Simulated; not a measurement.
Be:
```yaml
crystal:
  lattice:
    - [2.22609, 0.00000, 0.00000]
    - [-1.11304, 1.92785, 0.00000]
    - [0.00000, 0.00000, 3.51618]
  atoms:
    - { symbol: Be, position: [0.33333, 0.66667, 0.75000] }
    - { symbol: Be, position: [0.66667, 0.33333, 0.25000] }
```

Relaxed with LDA. Special points in fractions of this cell's reciprocal vectors: Γ (0.000, 0.000, 0.000); M (0.500, 0.000, 0.000); K (0.333, 0.333, 0.000); A (0.000, 0.000, 0.500); L (0.500, 0.000, 0.500); H (0.333, 0.333, 0.500).

### Question
List the band energies nearest the Fermi level at these points for plane-wave PAW LDA.

### Answer
In eV from the Fermi level; about four levels below and three above (degenerate sets whole), none deeper than 8.9 eV; … stands for higher levels left out; points with the same levels are listed once.

```
k              below          above
-  -----------------  -------------
Γ              -4.68         1.30 …
M        -5.18 -3.15    3.64 6.63 …
K  -2.60 -1.01 -1.01    6.81 6.81 …
A                  –  10.92 10.92 …
L        -3.80 -3.80    1.79 1.79 …
H        -1.23 -1.23    0.31 0.31 …
```

Space group P6_3/mmc (hcp (Mg type)). Symmetry was held in the LDA relaxation.

Potentials: the earlier of the program's two PAW sets. The files were generated under PBE; for other functionals the program regenerates the frozen cores, and for LDA and PBEsol the local potential too.
